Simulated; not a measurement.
The relaxed structure here is a generated cell of ZnCu: the first start was made by placing the elements on the sites of a structure type, and the end was not matched to a known phase here, so it may be hypothetical. Known forms of ZnCu include space group No. 221.

A relaxed cell of ZnCu (Immm (No. 71)), relaxed on a k-mesh at least as fine as the one used below. Method: PBE (plane waves to 420 eV, PAW, scalar-relativistic). Γ-centred k-mesh 7×14×14 on the run's cell (coarser than for final values), Fermi–Dirac smearing 0.05 eV.

```
CELL_PARAMETERS angstrom
     -2.57068     4.36445     5.15193
      0.00000     0.00000     5.15193
      1.28534     2.18222    -2.57596
ATOMIC_POSITIONS crystal
  Cu 0.00000 0.00000 0.00000
  Cu 0.50000 0.00000 0.00000
  Zn 0.00000 0.50000 0.00000
  Zn 0.50000 0.50000 0.00000
```

The atoms are displaced along an unstable phonon of this cell by (Å):

```
atom     ux     uy      uz
----  -----  -----  ------
Cu1   0.000  0.000   0.143
Cu2   0.000  0.000  -0.143
Zn3   0.000  0.000   0.150
Zn4   0.000  0.000  -0.150
```

Q: What forces (eV/Å) and pressure result?

A: 
```json
[
 {"atom": "Cu1", "Fx": "0.00", "Fy": "0.00", "Fz": "0.22"},
 {"atom": "Cu2", "Fx": "0.00", "Fy": "0.00", "Fz": "-0.22"},
 {"atom": "Zn3", "Fx": "0.00", "Fy": "0.00", "Fz": "0.23"},
 {"atom": "Zn4", "Fx": "0.00", "Fy": "0.00", "Fz": "-0.23"}
]
```

Pressure -1.0 GPa.

The undisplaced cell is probably no minimum: from this displacement the run went on to I4₁/amd (No. 141), 0.21 eV/atom below it.

No spin polarisation in the result.
